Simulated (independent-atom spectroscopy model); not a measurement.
Angle-resolved photoemission from 4.8 nm NiO on SiO₂

Calculated: angle-resolved photoelectron peak ratio of a uniform film on a substrate, with effective attenuation lengths from TPP-2M inelastic mean free paths (nominal band gaps) corrected for elastic scattering by the single-scattering albedo, Dirac-Hartree-Slater cross sections, magic-angle geometry in the dipole approximation. Angles are from the surface normal. Film NiO (5.94 g/cm³) on SiO₂ (2.2 g/cm³), photon energy 1486.7 eV, peaks Ni 2p3/2 (film) and Si 2s (substrate).

Attenuation lengths: 1.07 nm for the film peak in the film, 2.03 nm for the substrate peak in the film and 3.46 nm in the substrate.

The ratio is R = R∞·[1 − exp(−d/(L_f cos θ))]/exp(−d/(L_s cos θ)), with L_f and L_s the first two lengths and R∞ = 9.997 the ratio of the bulk signals, which holds the third.

```tsv
emission angle (°)	film/substrate ratio
0	105
10	109
20	123
30	153
40	219
45	283
```
